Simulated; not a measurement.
# SrBi2O6: reading a single point

```
Sr Bi O
1.0
     2.78256    4.81953    0.00000
    -2.78256    4.81953    0.00000
     0.00000    0.00000    5.36363
Sr Bi O
1 2 6
Cartesian
  0.0000 0.0000 0.0000
  0.0000 3.2130 2.6818
  0.0000 6.4260 2.6818
  0.7112 4.8195 1.4825
  -1.7469 3.0257 1.4825
  1.0357 1.7938 1.4825
  -1.0357 1.7938 3.8811
  -0.7112 4.8195 3.8811
  1.7469 3.0257 3.8811
```

Level: r2SCAN, no spin polarisation; 500 eV; 5×5×5 Γ-centred mesh; fermi-dirac occupations (width 0.016 eV); the program, fixed geometry.

Where is the largest force?

The largest is on O9 (and as large on other atoms): 0.48 eV/Å, components (-0.07, -0.13, -0.46). It makes 50° with the line to a nearest neighbour, Bi2 at 2.13 Å.

What is the formation energy?

-1.49 eV an atom against the elements' usual phases (free molecules for gases, crystals otherwise, with no correction for O₂ or N₂), so it is bound against them; other compounds may still compete. Relaxing would lower it.

Metal or insulator? Give the gap.

The gap is 1.76 eV, indirect (the least direct gap found is 1.96 eV).

Which element gives electrons and which takes them?

Bader charges in e: Sr +1.71, Bi +2.55, O -1.14. In the mean Bi gives up most and O takes most.

Origin: a database entry at a rescaled volume. 

The run behind this (9 atoms in its input) took 1.8 min of wall time on one thread (processor not recorded). The program was a development build.
